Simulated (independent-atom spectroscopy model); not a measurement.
Model calculation of the angle-resolved photoelectron peak ratio of a uniform film on a substrate, with effective attenuation lengths from TPP-2M inelastic mean free paths (nominal band gaps) corrected for elastic scattering by the single-scattering albedo, Dirac-Hartree-Slater cross sections, magic-angle geometry in the dipole approximation. Angles are from the surface normal. Film GaAs (5.24 g/cm³) on SiC (3.21 g/cm³), photon energy 5414.7 eV, peaks As 2p3/2 (film) and Si 1s (substrate).

Attenuation lengths: 6.27 nm for the film peak in the film, 5.57 nm for the substrate peak in the film and 5.94 nm in the substrate.

Question: The model is R = R∞·[1 − exp(−d/(L_f cos θ))]/exp(−d/(L_s cos θ)), with L_f and L_s the lengths of the film and substrate peaks in the film, and R∞ = 0.5308 the ratio of the two bulk signals. How thick is the film?

| emission angle (°) | film/substrate ratio |
| --- | --- |
| 0 | 1.57 |
| 10 | 1.62 |
| 20 | 1.77 |
| 30 | 2.10 |
| 40 | 2.73 |
| 45 | 3.29 |
| 50 | 4.15 |
| 55 | 5.60 |

Answer: d = 7.9 nm. At normal emission 1 − exp(−d/L_f) = 0.716 and exp(−d/L_s) = 0.242, which gives R ≈ 1.57.
